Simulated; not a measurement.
A starting guess for LaGa2:

```yaml
crystal:
  lattice:
    - [4.30920, 0.00000, 0.00000]
    - [-2.15460, 3.73188, 0.00000]
    - [0.00000, 0.00000, 4.42510]
  atoms:
    - { symbol: La, position: [0.00000, 0.00000, 0.00000] }
    - { symbol: Ga, position: [0.66667, 0.33333, 0.50000] }
    - { symbol: Ga, position: [0.33333, 0.66667, 0.50000] }
```

**Question.** What pressure does DFT-r²SCAN with PAW potentials find here?

**Answer.** 0.4 GPa.

**Question.** Cell and atoms are relaxed under the start's symmetry. What changes?

**Answer.** The volume grows by 0.8 % and the energy changes by -2 meV/atom; space group P6/mmm. Structure at the end of this first relaxation, on a coarse k-mesh:
```yaml
crystal:
  lattice:
    - [4.29372, 0.00000, 0.00000]
    - [-2.14686, 3.71847, 0.00000]
    - [0.00000, 0.00000, 4.49383]
  atoms:
    - { symbol: La, position: [0.00000, 0.00000, 0.00000] }
    - { symbol: Ga, position: [0.66667, 0.33333, 0.50000] }
    - { symbol: Ga, position: [0.33333, 0.66667, 0.50000] }
```

The workflow started from an entry of the Crystallography Open Database (COD, 293 K). Whether it is the stable phase at ambient conditions was not checked. The cell was relaxed with r²SCAN under the symmetry of its start; its stability against distortions is not shown here. Scalar-relativistic: spin–orbit coupling is off unless named, which matters more the heavier the elements.

Potentials: the later of the program's two PAW sets.
